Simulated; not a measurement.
Total density of states per atom from DFT-PBEsol with PAW potentials, in 0.25 eV bins, energy from the Fermi level:

```
E (eV) | states/eV/atom
    -7.85 |  0.04
    -7.60 |  0.06
    -7.35 | # 0.09
    -7.10 | # 0.11
    -6.85 | # 0.15
    -6.60 | ### 0.32
    -6.35 | ############### 1.86
    -6.10 | ###################### 2.82
    -5.85 | #################### 2.49
    -5.60 | ##################### 2.66
    -5.35 | ################### 2.42
    -5.10 | ################## 2.29
    -4.85 | ########################## 3.23
    -4.60 | ######################### 3.10
    -4.35 | ########################## 3.30
    -4.10 | ###################### 2.83
    -3.85 | ################## 2.29
    -3.60 | ################## 2.27
    -3.35 | ################### 2.46
    -3.10 | ############################## 3.79
    -2.85 | ###################### 2.80
    -2.60 | ## 0.25
    -2.35 | ## 0.23
    -2.10 | ## 0.23
    -1.85 | ## 0.23
    -1.60 | ## 0.23
    -1.35 | ## 0.23
    -1.10 | ## 0.24
    -0.85 | ## 0.24
    -0.60 | ## 0.25
    -0.35 | ## 0.26
    -0.10 | ## 0.29
     0.15 | ## 0.29
     0.40 | ## 0.27
     0.65 | ## 0.26
     0.90 | ## 0.25
     1.15 | ## 0.25
     1.40 | ## 0.25
     1.65 | ## 0.27
     1.90 | ## 0.27
     2.15 | ## 0.27
     2.40 | ## 0.24
     2.65 | ## 0.23
     2.90 | ## 0.22
     3.15 | ## 0.20
     3.40 | # 0.18
     3.65 | # 0.17
     3.90 | # 0.18
     4.15 | # 0.15
     4.40 | # 0.13
     4.65 | # 0.15
```

Q: Which of these materials gives this?
(A) Au, hcp (Mg type)
(B) Ag, hcp (Mg type)
(C) ZrAg, Cmcm (Zr on 4c, Ag on 4c)
(D) ScAg3, Cu3Au type

A: B, Ag, hcp (Mg type). Within 0.5 eV of the Fermi level: Ag 5s 53 %, Ag 4d 18 %, outside the projected shells 29 %. Projections are on Löwdin-orthogonalised atomic valence shells; empty p or d shells of many metals are not among them.

Space group P6_3/mmc (hcp (Mg type)). The first step of the workflow began from a Materials Project structure, measured or hypothetical; the Crystallography Open Database files this formula in space group No. 194, but the cells were not matched. It is not the phase usual at ambient conditions (space group No. 225). The PBEsol relaxation kept the symmetry of its start; whether a distortion lowers the energy is not shown. No spin polarisation was allowed. Scalar-relativistic: spin–orbit coupling is off unless named, which matters more the heavier the elements.

Potentials: the earlier of the program's two PAW sets. The files were generated under PBE; for other functionals the program regenerates the frozen cores, and for LDA and PBEsol the local potential too.
